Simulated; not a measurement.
Task: Free-standing sheets of ZrS2, 1T layer and ZrSe2, 1T layer are relaxed with DFT-LDA with PAW potentials. Aligned at the vacuum level, what band offsets and what type of junction result?

Result: ZrS2: VBM -6.50, CBM -5.53 eV; ZrSe2: VBM -5.66, CBM -5.39 eV. Valence offset 0.84 eV (ZrSe2 higher), conduction offset 0.14 eV (ZrS2 lower): type II (staggered).

Mismatch of the primitive lattice constants: 3.606 against 3.709 Å, 2.8 %.

Natural alignment of Kohn–Sham levels: no interface dipole, strain or quasiparticle shift.

All cells were relaxed under the symmetry of their starts (and spin orders); stability against distortions was not tested throughout. Rows with no word on spin ran without spin polarisation. Spin–orbit coupling is left out wherever it is not named.

Potentials: the later of the program's two PAW sets.

Edges and masses are those of Kohn–Sham bands, whose gap is no quasiparticle gap.
